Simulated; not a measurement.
TiO$_{2}$ (Pbca), relaxed with PBE (plane waves, PAW): a = 5.1700 Å, b = 9.2586 Å, c = 5.5038 Å, α = 90.00°, β = 90.00°, γ = 90.00°.

```
Item                                  Value
------------------------------------  -----
gap (eV)                               2.39
ΔH_f (eV/atom)                        -3.02
B₀ by P(V) fit (GPa)                    171
K_Hill (GPa)                            188
G_Hill (GPa)                           78.2
highest Γ mode, no LO–TO term (cm⁻¹)    823
electron conductivity mass (mₑ)         1.6
Θ_D (K)                                 661
```

Problem. The same phase is relaxed and computed with r²SCAN in the same code. What are the cell and these values now?

Solution. a = 5.1352 Å, b = 9.1880 Å, c = 5.4538 Å, α = 90.00°, β = 90.00°, γ = 90.00°.

* **gap (eV)**: 2.74
* **ΔH_f (eV/atom)**: -3.29
* **B₀ by P(V) fit (GPa)**: 201
* **K_Hill (GPa)**: 216
* **G_Hill (GPa)**: 89.9
* **highest Γ mode, no LO–TO term (cm⁻¹)**: 860
* **electron conductivity mass (mₑ)**: 1.5
* **Θ_D (K)**: 706

All cells were relaxed under the symmetry of their starts (and spin orders); stability against distortions was not tested throughout. Rows with no word on spin ran without spin polarisation.

Potentials: the later of the program's two PAW sets.

The program is a plane-wave DFT code.

Formation energies count from the lowest solids of the elements computed at the same level, not from gases.
